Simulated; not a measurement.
This run works on a generated trial structure, not on a known crystal.

Input and command of a plane-wave DFT calculation:

```yaml
crystal:
  lattice:
    - [3.8083937431, 0.0, 0.0]
    - [0.0, 3.8083937431, 0.0]
    - [0.0, 0.0, 7.8280329333]
  atoms:
    - { symbol: Tl, position: [0.5, 0.5, 0.7142326229] }
    - { symbol: Tl, position: [0.5, 0.5, 0.2857673771] }
    - { symbol: Pt, position: [0.5, 0.0, 0.0] }
    - { symbol: Pt, position: [0.0, 0.5, 0.0] }
basis:
  ecutwfc: 500
kpoints:
  mp_grid: { grid: [10, 10, 6] }
hamiltonian:
  xc: r2scan
scf:
  occupations: { method: gaussian, width: 0.1 }
output:
  forces: true
  stress: true
  eigenvalues: true
```

```bash
dft run input.yaml --threads 1 --pin off --max-ram 2560MiB --backend cpu --events-out ev --progress --plain --runs-dir out
```

Processor: AMD EPYC (Zen 3), 1 thread, on a host shared with other jobs.

Q: Estimate time, memory and problem size.

A: About 93 s, peak memory 0.81 GiB. It solves 38 bands at 84 k points (after reduction by symmetry) with about 2837 plane waves, in 7 SCF iterations.
